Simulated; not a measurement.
Total density of states per atom from the unnamed program at the PBEsol level (PAW), in 0.25 eV bins, energy from the Fermi level:

(E (eV), states/eV/atom): (-7.85, 0.06); (-7.60, 0.08); (-7.35, 0.11); (-7.10, 0.13); (-6.85, 0.16); (-6.60, 0.25); (-6.35, 0.50); (-6.10, 0.74); (-5.85, 1.24); (-5.60, 1.94); (-5.35, 2.34); (-5.10, 1.82); (-4.85, 2.29); (-4.60, 2.17); (-4.35, 1.64); (-4.10, 1.85); (-3.85, 1.01); (-3.60, 1.15); (-3.35, 1.67); (-3.10, 1.75); (-2.85, 0.99); (-2.60, 0.12); (-2.35, 0.45); (-2.10, 0.57); (-1.85, 0.54); (-1.60, 0.59); (-1.35, 0.73); (-1.10, 0.78); (-0.85, 0.85); (-0.60, 0.80); (-0.35, 1.18); (-0.10, 1.61); (0.15, 1.78); (0.40, 1.94); (0.65, 1.65); (0.90, 1.55); (1.15, 1.32); (1.40, 1.22); (1.65, 0.66); (1.90, 0.44); (2.15, 0.43); (2.40, 0.41); (2.65, 0.49); (2.90, 0.50); (3.15, 0.44); (3.40, 0.39); (3.65, 0.30); (3.90, 0.24); (4.15, 0.23); (4.40, 0.21); (4.65, 0.18)

### Question
Which of these materials gives this?
A. GeSe, rock salt
B. MoW, CsCl type
C. MoPt, rock salt
D. MoPd, rock salt

### Answer
C, MoPt, rock salt. Within 0.5 eV of the Fermi level: Mo 4d 76 %, Pt 5d 17 %. Projections are on Löwdin-orthogonalised atomic valence shells; empty p or d shells of many metals are not among them.

Space group Fm-3m (rock salt). The start of the workflow was typed in or built on a structure type; neither database checked (COD, Materials Project) lists it. Its standing as an ambient phase is unchecked. The cell was relaxed with PBEsol under the symmetry of its start; of distortions, only those at the zone centre were tested. The run is not spin-polarised. Its formation energy is positive at this level, so the cell may be metastable or incomplete. Spin–orbit coupling is left out wherever it is not named.

Potentials: the earlier of the program's two PAW sets. The files were generated under PBE; for other functionals the program regenerates the frozen cores, and for LDA and PBEsol the local potential too.
